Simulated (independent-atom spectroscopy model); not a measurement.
MgSi₄Cu₂O₁₂: electron backscattering and penetration

Material: MgSi₄Cu₂O₁₂, density 3.495 g/cm³ (from a DFT-relaxed cell). Monte Carlo simulation with 6000 electron tracks, free-atom Dirac elastic cross sections and the Joy-Luo stopping power; no straggling, secondaries or channelling.

Input settings:

```yaml
task: "sem"
elements: ["Mg", "Si", "Cu", "O"]
counts: [1, 4, 2, 12]
density: 3.495   # g/cm^3
beam_energy: [5, 15, 25]   # keV
tilt: 30   # deg
```

Beam tilt 30° from the normal.

| beam (keV) | backscatter coefficient | mean exit energy / beam energy | depth holding 99 % of tracks (nm) | median deposition depth (nm) | radius holding 90 % of exits (nm) |
| --- | --- | --- | --- | --- | --- |
| 5 | 0.22 | 0.64 | 230 | 78 | 140 |
| 15 | 0.21 | 0.63 | 1500 | 500 | 980 |
| 25 | 0.21 | 0.64 | 3600 | 1200 | 2400 |

Run: 0.99 s of CPU time on 1 thread of Intel(R) Xeon(R) Processor @ 2.60GHz (shared host), peak memory 0.87 GiB.
